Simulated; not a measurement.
Data:

SnGe:
```cif
data_Ge2Sn2
_chemical_formula_sum 'Ge2 Sn2'
_space_group_name_H-M_alt 'Pmma'
_space_group_IT_number 51
_space_group_name_Hall '-P 2a 2a'
_cell_length_a 4.29960
_cell_length_b 4.32972
_cell_length_c 6.15807
_cell_angle_alpha 90.000
_cell_angle_beta 90.000
_cell_angle_gamma 90.000
loop_
_atom_site_label
_atom_site_type_symbol
_atom_site_symmetry_multiplicity
_atom_site_Wyckoff_symbol
_atom_site_fract_x
_atom_site_fract_y
_atom_site_fract_z
_atom_site_occupancy
Ge1 Ge 2 e 0.25000 0.00000 0.10908 1
Sn1 Sn 2 f 0.25000 0.50000 0.35691 1
```

This is the PBEsol-relaxed structure.

Q: All from the unnamed program at the PBEsol level (PAW), unless another level is named. Predict the electronic character.

A: metallic (no gap).

Q: Next, the formation energy from the elements (no fitted shifts)?

A: 0.076 eV/atom.

Q: Next, the density of states at the Fermi level?

A: 0.07 states/eV per atom (mean over ±0.08 eV).

The start of the workflow was typed in or built on a structure type; neither database checked (COD, Materials Project) lists it. Its standing as an ambient phase is unchecked. The cell was relaxed with PBEsol under the symmetry of its start; its stability against distortions is not shown here. The references are the lowest solids computed at this level, not always the standard phases. Scalar-relativistic: spin–orbit coupling is off unless named, which matters more the heavier the elements.

Potentials: the earlier of the program's two PAW sets. The files were generated under PBE; for other functionals the program regenerates the frozen cores, and for LDA and PBEsol the local potential too.
